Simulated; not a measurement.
The relaxed structure here is a generated cell of VSi2: the first start was made by a random draw of sites in a space group, and the end was not matched to a known phase here, so it may be hypothetical.

One stationary structure of VSi₂. Calculation: PBEsol (plane waves to 420 eV, PAW, scalar-relativistic).

```
CELL_PARAMETERS angstrom
     -2.28534     2.28534     3.61700
      2.28534    -2.28534     3.61700
      2.28534     2.28534    -3.61700
ATOMIC_POSITIONS crystal
  Si 0.87500 0.62500 0.25000
  Si 0.37500 0.62500 0.75000
  Si 0.37500 0.62500 0.25000
  Si 0.37500 0.12500 0.75000
  V  0.75000 0.25000 0.50000
  V  0.00000 0.00000 0.00000
```

Q: Find the space group and the Wyckoff positions (tolerance 0.01 Å).

A: Space group I4₁/amd, origin choice 1 (No. 141); a = b = 4.571 Å, c = 7.234 Å, α = β = γ = 90.00°

```json
[
 {"atom": "Si", "site": "8d", "symmetry": ".2/m.", "x": "0.2500", "y": "0.0000", "z": "0.3750"},
 {"atom": "V", "site": "4a", "symmetry": "-4m2", "x": "0.0000", "y": "0.0000", "z": "0.0000"}
]
```

Q: Give the shortest distances between elements (the closest pairs, up to four, under 3.6 Å).

A: Si–Si 2.29 Å; Si–V 2.71 Å; V–V 2.91 Å.

```yaml
volume_per_atom: 12.59 Å³
band_gap: no gap (metallic)
Density of states at the Fermi level: about 0.44 states/eV/atom (0.05 eV Fermi–Dirac broadening, 14×14×14 k-mesh)
magnetic_moment: zero (the starting moments vanished)
```

No spin polarisation in the result: the starting moments vanished.

The run could not lose the symmetry of its start, so the end can be a saddle point.

All atoms sit on sites fixed by symmetry, so only the cell could relax.
